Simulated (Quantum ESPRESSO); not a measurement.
## Band energies of AlAs at -2 % biaxial strain

```
AlAs
1.0
    3.92430     0.00000     0.00000
   -1.96215     3.39854     0.00000
    0.00000     0.00000     6.64091
Al As
2 2
Direct
  0.33333   0.66667   0.00309
  0.66667   0.33333   0.50309
  0.33333   0.66667   0.37291
  0.66667   0.33333   0.87291
```

PBE (stringent potentials; pw.x of Quantum ESPRESSO, ONCV potentials, no spin-orbit coupling); path ΓMKΓALHA,LM,KH; energies in eV from the valence-band maximum.

```
k (1/Å)  point  band 22  band 23  band 24  band 25  band 26  band 27  band 28  band 29
-------  -----  -------  -------  -------  -------  -------  -------  -------  -------
0.00         Γ    -0.92    -0.92    -0.40     0.00     0.00     2.04     2.10     4.07
0.46              -3.54    -2.84    -1.73    -0.97    -0.54     2.44     3.26     4.04
0.92         M    -4.90    -3.77    -2.27    -2.27    -0.99     1.79     2.97     3.58
1.06              -4.88    -3.74    -2.58    -2.29    -1.32     2.29     2.97     3.72
1.46         K    -5.01    -4.25    -2.82    -2.82    -2.70     1.93     5.68     5.68
1.67              -4.69    -3.75    -3.45    -2.33    -2.17     2.28     4.86     5.19
2.21              -2.55    -1.95    -1.36    -0.64    -0.42     3.04     3.31     3.70
2.53         Γ    -0.92    -0.92    -0.40     0.00     0.00     2.04     2.10     4.07
2.76              -1.84    -0.81    -0.81    -0.16    -0.16     2.29     3.17     4.21
3.00         A    -3.80    -0.51    -0.51    -0.51    -0.51     2.81     2.81     4.64
3.31              -3.87    -1.80    -1.80    -0.91    -0.91     3.26     3.26     4.71
3.82              -5.63    -2.05    -2.05    -1.71    -1.71     1.86     1.86     3.11
3.92         L    -5.73    -2.01    -2.01    -1.74    -1.74     1.81     1.81     3.02
4.35              -5.52    -3.51    -3.51    -1.59    -1.59     2.50     2.50     4.43
4.46         H    -5.51    -3.64    -3.64    -1.56    -1.56     2.52     2.52     4.32
4.81              -5.09    -2.72    -2.72    -1.90    -1.90     2.88     2.88     4.81
5.26              -3.83    -1.56    -1.56    -0.88    -0.88     3.70     3.70     4.10
5.52         A    -3.80    -0.51    -0.51    -0.51    -0.51     2.81     2.81     4.64
5.52         L    -5.73    -2.01    -2.01    -1.74    -1.74     1.81     1.81     3.02
5.62              -5.58    -2.44    -1.92    -1.74    -1.54     1.57     2.06     3.12
6.00         M    -4.90    -3.77    -2.27    -2.27    -0.99     1.79     2.97     3.58
6.00         K    -5.01    -4.25    -2.82    -2.82    -2.70     1.93     5.68     5.68
6.47         H    -5.51    -3.64    -3.64    -1.56    -1.56     2.52     2.52     4.32
```

The PBE gap is indirect, 1.57 eV, from Γ to 20 % of the way from L to M; the smallest direct gap is 2.04 eV.

Spin-orbit splittings are left out.

Geometry strained from the cell relaxed with PBEsol, atoms relaxed again.

This is not the ordinary phase of the substance; no match was found in the copy of COD used, and its stability was not checked.
